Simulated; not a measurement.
The following input was run with an electronic-structure code.

```yaml
crystal:
  lattice:
    - [4.2069857945, 0.0, 0.0]
    - [0.0, 4.2069857945, 0.0]
    - [0.0, 0.0, 4.2069857945]
  atoms:
    - { symbol: Ca, position: [0.5, 0.5, 0.5] }
    - { symbol: P, position: [0.5, 0.0, 0.0] }
    - { symbol: P, position: [0.0, 0.5, 0.0] }
    - { symbol: P, position: [0.0, 0.0, 0.5] }
basis:
  ecutwfc: 420
kpoints:
  mp_grid: { grid: [10, 10, 10] }
hamiltonian:
  xc: pbe
scf:
  occupations: { method: gaussian, width: 0.1 }
output:
  forces: true
  stress: true
  eigenvalues: true
```

It can be run as
```bash
dft run input.yaml --threads 1 --pin off --backend cpu --events-out ev --progress --plain --runs-dir out  # memory cap (--max-ram) not shown
```

Theory: DFT PBE, scalar-relativistic, plane waves, PAW.

Abridged output (final results; tables in files aren't shown):

```
SCF 1 converged in 6 iterations: F = -4084.232407 eV  dr2 = 8.80e-9
SCF converged after 6 iterations
Free energy (F): -4084.232407 eV
Harris-Foulkes:  -4084.232407 eV  (|F-HF|=5.95e-9)
Internal energy: -4084.225080 eV  (E = F + TS)
E sigma→0 (E₀):  -4084.228744 eV
Entropy (-TS):   -0.007327 eV (-1.832 meV/atom)
Fermi energy:    8.764233 eV
--- Per-component energies (eV) ---
  E_band       = -76.502838
  E_kinetic    = 482.084431
  E_local      = -809.137248  (includes V_loc(G=0)·N_el)
  E_nonlocal   = 164.985971
  E_hartree    = 261.541588
  E_xc         = -319.207216
  E_vxc        = -350.505498  (∫ρ·V_xc dr)
  E_paw        = -2566.121193  (= ΣΔE_a)
  E_vpaw       = -87.011556  (= ΣTr[D̂ρ^β])
  E_aug_tail   = 0.000004  (compensation charges beyond the density's cutoff)
  E_ewald      = -1298.371417
  E_smearing   = -0.007327  (= −TS)
--- Forces (eV/Å), atoms counted from 1 ---
  atom   1  Ca     0.00000000     0.00000000     0.00000000
  atom   2  P      0.00000000     0.00000000     0.00000000
  atom   3  P      0.00000000     0.00000000     0.00000000
  atom   4  P      0.00000000     0.00000000     0.00000000
--- Stress (GPa, compression-positive) ---
       -3.268110       0.000000       0.000000
        0.000000      -3.268110       0.000000
        0.000000       0.000000      -3.268110
  P = ⅓ Tr σ = -3.2681 GPa (-32.681 kbar)
--- Band table (eV; the first three rows and the last of 56) ---
  k-point 0: bands = ["-31.3282", "-12.4087", "-12.4087", "-12.4087", "-4.2573", "0.8439", "0.8439", "4.6985", "4.6985", "4.6985", "9.1939", "9.1939", "9.1939", "10.9160", "11.7338", "11.7338", "11.7873"]
  k-point 1: bands = ["-31.3279", "-12.4168", "-12.4080", "-12.4080", "-4.1808", "0.5918", "0.8778", "4.7375", "4.7375", "4.9246", "8.7560", "8.9398", "8.9398", "11.1314", "11.4307", "11.6564", "11.6564"]
  k-point 2: bands = ["-31.3273", "-12.4377", "-12.4060", "-12.4060", "-3.9564", "-0.0147", "0.9709", "4.8485", "4.8485", "5.4773", "7.9704", "8.4167", "8.4167", "10.6869", "11.3347", "11.3347", "11.8398"]
  k-point 55: bands = ["-31.3207", "-12.4549", "-12.4549", "-12.4549", "-0.9758", "-0.9758", "-0.9758", "2.6497", "4.3278", "4.3278", "4.3278", "11.1080", "12.2251", "12.2251", "12.2251", "12.3912", "12.3912"]
```

The calculation finished and met its thresholds.

Cost: the PBE single point behind this (4 atoms in its input) took 7.8 s on one thread (processor not recorded). The program was a development build.
